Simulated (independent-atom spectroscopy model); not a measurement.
# X-ray reflectivity of W / GaN

Calculated: specular X-ray reflectivity by Parratt recursion with Névot-Croce roughness and Henke factors; no beam divergence or background; θ is the grazing angle of incidence, not 2θ. Photon energy 8047.8 eV; layers from the top.

| layer | density (g/cm³) | thickness (nm) | roughness of its top (nm) |
| --- | --- | --- | --- |
| W | 18.68 | 2.32 | 0.77 |
| GaN | 6.15 | substrate | 0.14 |

```
θ (°)  log₁₀ R
  0.1    -0.02
 0.15    -0.03
  0.2    -0.04
 0.25    -0.05
  0.3    -0.07
 0.35    -0.29
  0.4    -0.53
 0.45    -0.69
  0.5    -0.83
 0.55    -0.95
  0.6    -1.07
 0.65    -1.18
  0.7    -1.30
 0.75    -1.41
  0.8    -1.52
 0.85    -1.63
  0.9    -1.74
 0.95    -1.85
    1    -1.96
 1.05    -2.08
  1.1    -2.20
 1.15    -2.32
  1.2    -2.44
 1.25    -2.57
  1.3    -2.69
 1.35    -2.83
  1.4    -2.96
 1.45    -3.10
  1.5    -3.23
 1.55    -3.37
  1.6    -3.50
 1.65    -3.62
  1.7    -3.73
 1.75    -3.83
  1.8    -3.91
 1.85    -3.97
  1.9    -4.02
 1.95    -4.06
    2    -4.09
 2.05    -4.11
  2.1    -4.14
 2.15    -4.16
  2.2    -4.18
 2.25    -4.20
  2.3    -4.23
 2.35    -4.26
  2.4    -4.29
 2.45    -4.32
  2.5    -4.35
 2.55    -4.39
```

The reflectivity stays below one half from 0.4° on. Away from its ends the grid shows no minima deeper than 0.02 in log₁₀ R, and log₁₀ R is -4.4 at 2.55°.
